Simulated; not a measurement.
Given:

Mg2Si (fluorite or antifluorite type, Fm-3m), a = 6.3380 Å, b = 6.3380 Å, c = 6.3380 Å, α = 90.00°, β = 90.00°, γ = 90.00°; the cell used has 3 atoms.

This is the r²SCAN-relaxed structure.

Q: All from DFT-r²SCAN with PAW potentials, unless another level is named. Predict the Debye temperature from the elastic constants.

A: 597 K.

Q: What about the elastic constants (relaxed ions, GPa)?

A: C11 = 128, C12 = 23.2, C44 = 50.2.

Q: And the zero-point energy?

A: 42.8 meV/atom.

Q: Next, the highest zone-centre frequency (without LO–TO term)?

A: 284 cm^-1.

The cell was relaxed with r²SCAN under the symmetry of its start; phonons on a q-mesh show no instability.

Potentials: the later of the program's two PAW sets.
